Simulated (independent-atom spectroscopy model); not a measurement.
Calculated: angle-resolved photoelectron peak ratio of a uniform film on a substrate, with effective attenuation lengths from TPP-2M inelastic mean free paths (nominal band gaps) corrected for elastic scattering by the single-scattering albedo, Dirac-Hartree-Slater cross sections, magic-angle geometry in the dipole approximation. Angles are from the surface normal. Film WS₂ (6.89 g/cm³) on Si (2.33 g/cm³), photon energy 1486.7 eV, peaks W 4d5/2 (film) and Si 2s (substrate).

Attenuation lengths: 1.86 nm for the film peak in the film, 1.98 nm for the substrate peak in the film and 2.75 nm in the substrate.

Task: The model is R = R∞·[1 − exp(−d/(L_f cos θ))]/exp(−d/(L_s cos θ)), with L_f and L_s the lengths of the film and substrate peaks in the film, and R∞ = 2.289 the ratio of the two bulk signals. How thick is the film?

```tsv
emission angle (°)	film/substrate ratio
0	4.82
10	4.95
20	5.35
30	6.15
40	7.68
45	8.96
50	10.9
55	13.9
```

Result: d = 2.2 nm. At normal emission 1 − exp(−d/L_f) = 0.693 and exp(−d/L_s) = 0.329, which gives R ≈ 4.82.
